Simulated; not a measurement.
GdMg2:
```xyz
6
Lattice="0.0000 4.3063 4.3063 4.3063 0.0000 4.3063 4.3063 4.3063 0.0000" Properties=species:S:1:pos:R:3 pbc="T T T"
Gd     4.3063     4.3063     4.3063
Gd     6.4594     6.4594     6.4594
Mg     1.0766     1.0766     1.0766
Mg     1.0766     3.2297     3.2297
Mg     3.2297     3.2297     1.0766
Mg     3.2297     1.0766     3.2297
```
The run started spin-polarised and ended ferromagnetic.

Relaxed with r²SCAN. Special points in fractions of this cell's reciprocal vectors: Γ (0.000, 0.000, 0.000); X (0.500, 0.000, 0.500); U (0.625, 0.250, 0.625); K (0.375, 0.375, 0.750); L (0.500, 0.500, 0.500); W (0.500, 0.250, 0.750).

Q: List the band energies nearest the Fermi level at these points for r²SCAN in a plane-wave PAW code.

A: In eV from the Fermi level; about four levels below and three above (degenerate sets whole), none deeper than 8.9 eV; points with the same levels are listed once.

| k | below | above |
|---|---|---|
| Γ ↑ | -1.07 -1.07 -1.07 -0.90 | 1.04 2.84 2.84 2.84 |
| X ↑ | -2.57 -2.57 -1.84 -1.84 | 0.16 0.16 0.60 0.60 |
| U ↑ | -2.22 -1.90 -0.63 -0.12 | 0.04 0.27 0.60 |
| L ↑ | -0.46 -0.46 -0.26 -0.26 | 1.96 1.96 3.03 |
| W ↑ | -0.84 -0.84 -0.26 -0.26 | 0.54 0.54 1.49 1.49 |
| Γ ↓ | -0.10 -0.10 -0.10 -0.01 -0.01 | 1.48 1.57 1.57 1.57 |
| X ↓ | -1.26 -1.26 -1.26 -1.26 | 1.29 1.29 1.50 1.50 |
| U ↓ | -3.93 -2.47 -1.29 -0.91 | 0.35 0.86 1.10 |
| L ↓ | -3.91 -1.24 -1.24 -1.06 | 0.27 0.27 1.20 |
| W ↓ | -4.07 -4.07 -2.20 -2.20 | 0.21 0.21 0.68 0.68 |

Space group Fd-3m (cubic Laves (MgCu2 type)). The workflow started from a Materials Project entry (that database holds measured and hypothetical structures alike); the Crystallography Open Database files this formula in space group No. 227, but the cells were not matched. Whether it is the stable phase at ambient conditions was not checked. The cell was relaxed with r²SCAN under the symmetry of its start; its stability against distortions is not shown here. Magnetic state: ferromagnetic, chosen from 3 collinear starts compared on coarse meshes (ties went to the first, and starts can fall back to one state), not a proven ground state. Caveat: open 4f shells can settle in a state that is not the lowest. Other orbital occupations within this spin state were not tried. No Hubbard U is applied. Scalar-relativistic: spin–orbit coupling is off unless named, which matters more the heavier the elements.

Potentials: the later of the program's two PAW sets.
